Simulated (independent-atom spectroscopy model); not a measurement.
## X-ray reflectivity of HfO₂ / InP

Calculated: specular X-ray reflectivity by Parratt recursion with Névot-Croce roughness and Henke factors; no beam divergence or background; θ is the grazing angle of incidence, not 2θ. Photon energy 10000 eV; layers from the top.

```tsv
layer	density (g/cm³)	thickness (nm)	roughness of its top (nm)
HfO₂	9.54	8.8	0.11
InP	4.81	substrate	0.34
```

(θ (°), log₁₀ R): (0.100, -0.04), (0.150, -0.06), (0.200, -0.09), (0.250, -0.20), (0.300, -0.39), (0.350, -0.66), (0.400, -1.05), (0.450, -1.58), (0.500, -2.17), (0.550, -2.27), (0.600, -2.14), (0.650, -2.14), (0.700, -2.25), (0.750, -2.48), (0.800, -2.83), (0.850, -3.21), (0.900, -3.29), (0.950, -3.12), (1.000, -3.02), (1.050, -3.04), (1.100, -3.15), (1.150, -3.37), (1.200, -3.67), (1.250, -3.92), (1.300, -3.88), (1.350, -3.73), (1.400, -3.64), (1.450, -3.66), (1.500, -3.77), (1.550, -3.96), (1.600, -4.21), (1.650, -4.37), (1.700, -4.32), (1.750, -4.20), (1.800, -4.13), (1.850, -4.15), (1.900, -4.24), (1.950, -4.41), (2.000, -4.61), (2.050, -4.72), (2.100, -4.68), (2.150, -4.59), (2.200, -4.54), (2.250, -4.56), (2.300, -4.64), (2.350, -4.77), (2.400, -4.92), (2.450, -5.01), (2.500, -4.99), (2.550, -4.93), (2.600, -4.90), (2.650, -4.91), (2.700, -4.98), (2.750, -5.09), (2.800, -5.20), (2.850, -5.26), (2.900, -5.26), (2.950, -5.23), (3.000, -5.21), (3.050, -5.23)

The reflectivity stays below one half from 0.3° on. Away from its ends the grid shows 7 minima deeper than 0.02 in log₁₀ R, and log₁₀ R is -5.2 at 3.05°.
